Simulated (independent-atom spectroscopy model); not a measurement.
Model calculation of the angle-resolved photoelectron peak ratio of a uniform film on a substrate, with effective attenuation lengths from TPP-2M inelastic mean free paths (nominal band gaps) corrected for elastic scattering by the single-scattering albedo, Dirac-Hartree-Slater cross sections, magic-angle geometry in the dipole approximation. Angles are from the surface normal. Film BN (1.9 g/cm³) on SiO₂ (2.2 g/cm³), photon energy 1253.6 eV, peaks N 1s (film) and O 1s (substrate).

Attenuation lengths: 2.36 nm for the film peak in the film, 2.06 nm for the substrate peak in the film and 2.05 nm in the substrate.

Question: The model is R = R∞·[1 − exp(−d/(L_f cos θ))]/exp(−d/(L_s cos θ)), with L_f and L_s the lengths of the film and substrate peaks in the film, and R∞ = 0.7540 the ratio of the two bulk signals. How thick is the film?

```
emission angle (°)  film/substrate ratio
                 0                 0.135
                10                 0.137
                20                 0.145
                30                 0.158
                40                 0.182
                45                 0.199
                50                 0.223
                55                 0.255
```

Answer: d = 0.38 nm. At normal emission 1 − exp(−d/L_f) = 0.149 and exp(−d/L_s) = 0.831, which gives R ≈ 0.135.
